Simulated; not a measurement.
Is this KBe4I stable against decomposition?

These are results of an electronic-structure code, DFT PBE, scalar-relativistic, plane waves, PAW, not measurements. Settings: cutoff 420 eV, Γ-centred meshes spaced at most about 0.3 Å⁻¹, and about 0.25 Å⁻¹ or finer for metals (2π included), Gaussian smearing. No spin polarisation.

Energies over the elements count from the elements' standard structures at the same level, with no fitted energy shifts.

All energies are static (0 K, no zero-point motion). These runs have no spin–orbit coupling, which can matter for I. A magnetic state wasn't ruled out in cells without spin, among them KBe4I I4/mmm. The reference form of I is held partly by dispersion forces, which this level lacks.

The competitors are the elements and 2 reference phases of this chemical system (from databases or known types: BeI2, KI), relaxed at the same level; other known phases may be missing.

The candidate was reached from: random cell.

```cif
data_structure
_symmetry_space_group_name_H-M 'I4/mmm'
_symmetry_Int_Tables_number 139
_cell_length_a 9.1319
_cell_length_b 9.1319
_cell_length_c 5.7528
_cell_angle_alpha 90.000
_cell_angle_beta 90.000
_cell_angle_gamma 90.000
_cell_volume 479.73
loop_
_atom_site_label
_atom_site_type_symbol
_atom_site_symmetry_multiplicity
_atom_site_Wyckoff_symbol
_atom_site_fract_x
_atom_site_fract_y
_atom_site_fract_z
_atom_site_occupancy
K1 K 2 b 0.00000 0.00000 0.50000 1
Be1 Be 8 j 0.88471 0.50000 0.00000 1
I1 I 2 a 0.00000 0.00000 0.00000 1
```

The lowest competing mixture at this composition:

```csv
phase,space group,source,share of atoms,ΔE_f (eV/atom)
Be,-,element,0.6667,0.000
KI,Fm-3m (No. 225),Materials Project,0.3333,-1.503
```

Task: What are the hull's energy here, the candidate's formation energy and its margin?

Result: The hull lies at -0.501 eV/atom, the weighted sum of the last column. The candidate has 1.665 eV/atom, which is 2.17 eV/atom above it. The candidate matches no cell in the subsets of the Crystallography Open Database and the Materials Project at hand. A phase this far over the hull is unlikely to be made.
